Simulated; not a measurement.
Input:

ZnSnN2:
```cif
data_N8Sn4Zn4
_chemical_formula_sum 'Zn4 Sn4 N8'
_space_group_name_H-M_alt 'Pna21'
_space_group_IT_number 33
_space_group_name_Hall 'P 2c -2n'
_cell_length_a 5.83368
_cell_length_b 6.71331
_cell_length_c 5.46621
_cell_angle_alpha 90.000
_cell_angle_beta 90.000
_cell_angle_gamma 90.000
loop_
_atom_site_label
_atom_site_type_symbol
_atom_site_symmetry_multiplicity
_atom_site_Wyckoff_symbol
_atom_site_fract_x
_atom_site_fract_y
_atom_site_fract_z
_atom_site_occupancy
Zn1 Zn 4 a 0.41705 0.12506 0.49903 1
Sn1 Sn 4 a 0.08839 0.12487 0.99933 1
N1 N 4 a 0.08339 0.12687 0.37942 1
N2 N 4 a 0.07887 0.62304 0.37222 1
```

This is the PBEsol-relaxed structure.

Task: All from DFT-PBEsol with PAW potentials, unless another level is named. Predict the electron effective mass with spin–orbit coupling.

Result: 0.024, 0.029, 0.030 mₑ (principal values).

Task: What about the hole effective mass?

Result: 0.025, 2.1, 2.2 mₑ (principal values).

Task: Next, the band gap?

Result: 0.15 eV (direct).

Task: Next, the hole effective mass with spin–orbit coupling?

Result: 0.026, 0.60, 1.5 mₑ (principal values).

Task: Give the formation energy from the elements (no fitted shifts).

Result: -0.045 eV/atom.

Task: Give the HSE06 gap on the PBEsol cell.

Result: 1.33 eV.

Space group Pna2_1. The PBEsol relaxation kept the symmetry of its start. The references are the lowest solids computed at this level, not always the standard phases (solids in place of the gases). Scalar-relativistic: spin–orbit coupling is off unless named, which matters more the heavier the elements.

Potentials: the later of the program's two PAW sets.
